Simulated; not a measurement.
CuI (zinc blende, space group No. 216) at seven volumes, DFT-HSE06 with PAW potentials, scaled uniformly. One row is withheld.

```json
[
 {"V (Å³/atom)": "25.742", "P (GPa)": "?", "gap on the k-mesh (eV)": "?"},
 {"V (Å³/atom)": "26.590", "P (GPa)": "2.68", "gap on the k-mesh (eV)": "2.73"},
 {"V (Å³/atom)": "27.439", "P (GPa)": "1.22", "gap on the k-mesh (eV)": "2.66"},
 {"V (Å³/atom)": "28.287", "P (GPa)": "0.01", "gap on the k-mesh (eV)": "2.60"},
 {"V (Å³/atom)": "29.136", "P (GPa)": "-1.00", "gap on the k-mesh (eV)": "2.55"},
 {"V (Å³/atom)": "29.985", "P (GPa)": "-1.83", "gap on the k-mesh (eV)": "2.50"},
 {"V (Å³/atom)": "30.833", "P (GPa)": "-2.52", "gap on the k-mesh (eV)": "2.45"}
]
```

**Question.** Fit the shown pressures and predict the withheld one.

**Answer.** P = (3/2)B₀(x^(7/2) − x^(5/2))[1 + (3/4)(B′ − 4)(x − 1)] with x = (V₀/V)^(2/3). Least squares on the six rows gives V₀ = 28.294 Å³/atom, B₀ = 36.7 GPa, B′ = 5.23. At V = 25.742, x = 1.0650 and P = 4.44 GPa. The run itself gave 4.44 GPa.

**Question.** Do the same for the gap.

**Answer.** A parabola in y = ln(V/V₀) gives E_g = 2.60 + (-1.9)y + (2)y² eV; at y = -0.0945 that is 2.80 eV. The run gave 2.80 eV.

Space group F-43m (zinc blende). The HSE06 relaxation kept the symmetry of its start. The run is not spin-polarised. Spin–orbit coupling is left out wherever it is not named.

Potentials: the later of the program's two PAW sets.
